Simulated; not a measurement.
# How far is this SnAs₂ from the hull?

These are results of DFT PBE, scalar-relativistic, plane waves, PAW, not measurements. All cells share a 420 eV cutoff and Γ-centred k meshes spaced at most about 0.3 Å⁻¹ (about 0.25 or finer for metals, 2π included). No spin polarisation.

Formation energies are uncorrected and refer to the elements' standard structures at the same level. The references include grey tin.

All energies are static (0 K, no zero-point motion). In Sn4As3 R-3m an odd number of electrons in the primitive cell allows no gap without spin; a larger cell or a magnetic state could open one. The reference form of As is held partly by dispersion forces, which this level lacks.

The competitors are the elements and 4 reference phases of this chemical system (from databases or known types: Sn3As, Sn3As4, Sn4As3, SnAs), relaxed at the same level; other known phases may be missing.

The candidate was reached from: random cell.

```cif
data_structure
_symmetry_space_group_name_H-M 'F-43m'
_symmetry_Int_Tables_number 216
_cell_length_a 6.7388
_cell_length_b 6.7388
_cell_length_c 6.7388
_cell_angle_alpha 90.000
_cell_angle_beta 90.000
_cell_angle_gamma 90.000
_cell_volume 306.02
loop_
_atom_site_label
_atom_site_type_symbol
_atom_site_symmetry_multiplicity
_atom_site_Wyckoff_symbol
_atom_site_fract_x
_atom_site_fract_y
_atom_site_fract_z
_atom_site_occupancy
Sn1 Sn 4 a 0.00000 0.00000 0.00000 1
As1 As 4 b 0.50000 0.00000 0.00000 1
As2 As 4 d 0.25000 0.25000 0.75000 1
```

Question: Into what would it decompose?

Answer: Its formation energy is 0.356 eV/atom. The lowest competing mixture at this composition is this:

| phase | space group | source | share of atoms | ΔE_f (eV/atom) |
| --- | --- | --- | --- | --- |
| As | - | element | 0.4167 | -0.0010 |
| Sn4As3 | R-3m (No. 166) | COD | 0.5833 | -0.074 |

The lowest database cell of As (-0.0010) lies slightly below the reference, hence the non-zero entry.

The mixture lies at -0.044 eV/atom, and the candidate lies 0.40 eV/atom above it. The candidate matches no cell in the subsets of the Crystallography Open Database and the Materials Project at hand. A phase this far over the hull is unlikely to be made.
